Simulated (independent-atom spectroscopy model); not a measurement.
Simulated: specular X-ray reflectivity by Parratt recursion with Névot-Croce roughness and Henke factors; no beam divergence or background; θ is the grazing angle of incidence, not 2θ. Photon energy 8047.8 eV (λ = 1.5406 Å).

Q: A film of HfN lies on Si (density 2.33 g/cm³, roughness 0.48 nm). What thickness, density and surface roughness give this curve?

```csv
θ (°),log₁₀ R
0.1,-0.01
0.15,-0.02
0.2,-0.03
0.25,-0.05
0.3,-0.08
0.35,-0.12
0.4,-0.18
0.45,-0.29
0.5,-0.46
0.55,-0.73
0.6,-1.15
0.65,-1.80
0.7,-2.81
0.75,-2.36
0.8,-2.01
0.85,-1.91
0.9,-1.95
0.95,-2.08
1,-2.30
1.05,-2.65
1.1,-3.20
1.15,-4.20
1.2,-3.77
1.25,-3.27
1.3,-3.06
1.35,-3.00
1.4,-3.04
1.45,-3.16
1.5,-3.37
1.55,-3.70
1.6,-4.24
1.65,-5.41
1.7,-4.88
1.75,-4.29
1.8,-4.05
1.85,-3.96
1.9,-3.97
1.95,-4.07
2,-4.25
2.05,-4.53
2.1,-4.99
2.15,-5.89
2.2,-6.38
2.25,-5.38
2.3,-5.05
2.35,-4.92
2.4,-4.90
2.45,-4.97
2.5,-5.11
2.55,-5.35
2.6,-5.71
2.65,-6.31
2.7,-7.61
2.75,-6.61
2.8,-6.14
2.85,-5.94
2.9,-5.88
2.95,-5.91
3,-6.02
3.05,-6.21
```

A: The curve was made with thickness 8.29 nm, density 13.36 g/cm³ and roughness 0.54 nm. In a fit the fringe spacing fixes the thickness, the fringe contrast, and the critical angle where the film's is the higher one, the density, and the decay at high angle the roughness. Three successive clear minima on this grid, from 1.65° to 2.7°, give λ/(2Δsin θ) ≈ 8.4 nm without a refraction correction.
